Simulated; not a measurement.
One starting cell of TiCo (a generated trial cell of TiCo in the AFLOW prototype AB_cP6_221_c_d (as in NbO)) was relaxed twice with the program (plane waves, PAW, scalar-relativistic): with PBEsol at 420 eV and with PBE at 420 eV. The PBEsol result:

```
CELL_PARAMETERS angstrom
      4.51984     0.00000     0.00000
      0.00000     4.51984     0.00000
      0.00000     0.00000     4.51984
ATOMIC_POSITIONS crystal
  Ti 0.00000 0.50000 0.50000
  Ti 0.50000 0.50000 0.00000
  Ti 0.50000 0.00000 0.50000
  Co 0.50000 0.00000 0.00000
  Co 0.00000 0.00000 0.50000
  Co 0.00000 0.50000 0.00000
```

```csv
quantity,PBEsol,PBE
space group,Pm-3m,Pm-3m
volume (Å³/atom),15.39,16.12
a (Å),4.520,4.591
"gap (eV, no spin-orbit coupling)",0.00,0.00
```

Both levels end in the same structure; PBE's volume is 4.8 % larger. Neither column is exact.

No spin polarisation in the result. A magnetic state may lie lower.

The run could not lower the symmetry of its start; a shaken copy of this end point relaxes with PBEsol to Pm (No. 6), 0.93 eV/atom lower.

The first start was generated by placing the elements on the sites of a structure type. Materials Project lists a structure of TiCo in the same space group, Pm-3m (No. 221); the sites were not compared with it, nor with measured phases.

The program is a code for electronic structure.
